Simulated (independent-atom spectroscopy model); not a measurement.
X-ray reflectivity of TaN / LiNbO₃ / Si / GaAs

Calculated: specular X-ray reflectivity by Parratt recursion with Névot-Croce roughness and Henke factors; no beam divergence or background; θ is the grazing angle of incidence, not 2θ. Photon energy 8047.8 eV; layers from the top.

| layer | density (g/cm³) | thickness (nm) | roughness of its top (nm) |
| --- | --- | --- | --- |
| TaN | 12.89 | 18.3 | 0.13 |
| LiNbO₃ | 3.99 | 43.5 | 0.6 |
| Si | 2.05 | 2.08 | 0.14 |
| GaAs | 5.32 | substrate | 0.18 |

(θ (°), log₁₀ R): (0.070, -0.01), (0.090, -0.01), (0.110, -0.02), (0.130, -0.02), (0.150, -0.02), (0.170, -0.03), (0.190, -0.03), (0.210, -0.03), (0.230, -0.04), (0.250, -0.04), (0.270, -0.05), (0.290, -0.05), (0.310, -0.06), (0.330, -0.07), (0.350, -0.08), (0.370, -0.09), (0.390, -0.11), (0.410, -0.13), (0.430, -0.17), (0.450, -0.25), (0.470, -0.39), (0.490, -0.66), (0.510, -1.20), (0.530, -1.09), (0.550, -1.04), (0.570, -0.98), (0.590, -0.97), (0.610, -1.27), (0.630, -1.57), (0.650, -1.72), (0.670, -2.34), (0.690, -1.77), (0.710, -1.60), (0.730, -1.73), (0.750, -1.58), (0.770, -1.54), (0.790, -1.88), (0.810, -2.15), (0.830, -2.11), (0.850, -2.66)

The reflectivity stays below one half from 0.47° on. Away from its ends the grid shows 4 minima deeper than 0.02 in log₁₀ R, and log₁₀ R is -2.7 at 0.85°. Above the critical angle this step would barely resolve the fastest fringes.
